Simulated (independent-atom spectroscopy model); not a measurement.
**Microprobe k-ratios of BaTeMo₂O₉**

Material: BaTeMo₂O₉, density 5.119 g/cm³ (from a DFT-relaxed cell). Simulated microprobe data: single-scattering Monte Carlo (8000 tracks, Dirac elastic cross sections, Joy-Luo stopping), k-ratios against notional pure-element standards, absorption on the way out, no fluorescence or Coster-Kronig feeding. H to Be give no line. Absorption of lines under 1 keV comes from tables that are poor there, so their k-ratios are uncertain by tens of per cent; lines near an edge of the matrix are ill-defined too.

Beam 20 keV at normal incidence, take-off angle 40°.

```
 line  mass share (%)  k-ratio  k / mass fraction  escaping fraction  mean depth (nm)
Ba Lα            22.9    0.190               0.83               0.83              490
Te Lα            21.2    0.175               0.82               0.80              510
Mo Lα            31.9    0.274               0.86               0.68              540
 O Kα            24.0   0.0817               0.34               0.14              600
```

Run: 1.0 s of CPU time on 1 thread of Intel(R) Xeon(R) Processor @ 2.60GHz (shared host), peak memory 0.87 GiB. The time includes the standards where they had not yet been cached.
